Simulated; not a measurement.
PbI2:
```
CELL_PARAMETERS angstrom
      2.33726     1.34942    15.69509
     -2.33726     1.34942    15.69509
      0.00000    -2.69883    15.69509
ATOMIC_POSITIONS crystal
  Pb 0.00000 0.00000 0.00000
  Pb 0.50000 0.50000 0.50000
  I  0.87281 0.87281 0.87281
  I  0.12719 0.12719 0.12719
  I  0.70615 0.70615 0.70615
  I  0.29385 0.29385 0.29385
```

Relaxed with PBE. Special points in fractions of this cell's reciprocal vectors: Γ (0.000, 0.000, 0.000); T (0.500, 0.500, 0.500); H2 (0.828, 0.172, 0.500); H0 (0.500, -0.172, 0.172); L (0.500, 0.000, 0.000); S0 (0.336, -0.336, 0.000); S2 (0.664, 0.000, 0.336); F (0.500, 0.000, 0.500).

Task: List the band energies nearest the valence-band maximum at these points for the unnamed program at the PBE level (PAW).

Result: In eV from the valence-band maximum; about four levels below and three above (degenerate sets whole), none deeper than 8.9 eV; points with the same levels are listed once.

```
k                                 below                          above
--  -----------------------------------  -----------------------------
Γ         -0.55 -0.55 -0.51 -0.51 -0.11            2.44 2.56 3.42 3.42
T   -0.53 -0.53 -0.53 -0.53 -0.27 -0.26  2.50 2.51 3.43 3.43 3.44 3.44
H2              -0.73 -0.70 -0.11 -0.08                 3.87 3.88 4.07
L               -0.60 -0.60 -0.52 -0.52            3.29 3.29 4.09 4.09
S0              -0.72 -0.71 -0.11 -0.08                 3.87 3.87 4.08
F               -0.65 -0.56 -0.49 -0.41                 3.18 3.36 4.02
```

Space group R-3m. The first step of the workflow began from a Materials Project structure, measured or hypothetical; the Crystallography Open Database files this formula in space group No. 166, but the cells were not matched. It is not the phase usual at ambient conditions (space group No. 164). The PBE relaxation kept the symmetry of its start; whether a distortion lowers the energy is not shown. A crystal of weakly bound layers computed without a dispersion correction: the cell and the soft elastic constants depend strongly on that. Scalar-relativistic: spin–orbit coupling is off unless named, which matters more the heavier the elements.

Potentials: the later of the program's two PAW sets.
